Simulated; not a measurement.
# ¹¹³In nuclear quadrupole resonance in InAg₃P₂O₈

Cell: a Materials Project structure (computed, not necessarily an observed phase), taken as it stands.

Space group C2/m (No. 12); a = 8.8406, b = 5.6099, c = 7.4572 Å, β = 94.19°.

| site | Wyckoff | site symmetry | x | y | z |
| --- | --- | --- | --- | --- | --- |
| In | 2a | 2/m | 0.0000 | 0.0000 | 0.0000 |
| Ag2 | 4i | m | 0.3317 | 0.0000 | 0.3207 |
| Ag4 | 2c | 2/m | 0.0000 | 0.0000 | 0.5000 |
| P | 4i | m | 0.6613 | 0.0000 | 0.2095 |
| O7 | 4i | m | 0.2441 | 0.0000 | 0.6071 |
| O8 | 4i | m | 0.7626 | 0.0000 | 0.0504 |
| O9 | 8j | 1 | 0.4455 | 0.2248 | 0.7966 |

One atom of each set is listed; the run and its k-mesh use a cell of 14 atoms with edges of 5.24, 5.24, 7.46 Å.

Computed with an electronic-structure code: DFT, r2SCAN, plane waves and PAW (field gradients read without the response of the frozen cores, which leaves them typically 4 to 6 % off), scalar-relativistic, 500 eV cutoff, Γ-centred 5×5×3 k-points, Fermi–Dirac smearing 0.02 eV.

¹¹³In: I = 9/2, Q = 761.0 mb (year-2017 value). Static lattice, zero field.

Q: The simulated lines lie at 4.49, 5.00, 6.97, 9.49, 9.53 MHz. What are |C_Q|, η and |V_zz| at In?

A: For I = 9/2 and η = 0 the lines are |C_Q|/24 times 1, 2, 3 and 4; η shifts the lowest up most. At large η the states mix, and weaker lines appear at sums of the main ones; lines under 5 % of the strongest are left out. Here |C_Q| = 58.1 MHz, η = 0.45 and |V_zz| = 3.16 × 10²¹ V/m². The calculation gives V_zz positive; the lines don't show the sign. The site has 6 O at 2.16–2.19 Å.

At this cell the r2SCAN pressure is -6 GPa, so with r2SCAN the cell would shrink if it were relaxed. The entry's cell may itself be off. The largest force is 0.5 eV/Å, so the atoms aren't at the calculated equilibrium and relaxing them would move these values. Without spin–orbit coupling (the program notes it for In) the gradients can shift by some per cent, and by up to a factor of two, as the program warns.

The run took 39 s of wall time (39 s of CPU time) and 1.1 GiB at its peak, on 1 thread of Intel Xeon Platinum 8375C CPU @ 2.90GHz (Ice Lake) (x86_64; 16 cores open to the job, memory cap 3.0 GiB, no GPU), a shared host with a load of 0.3 a core.
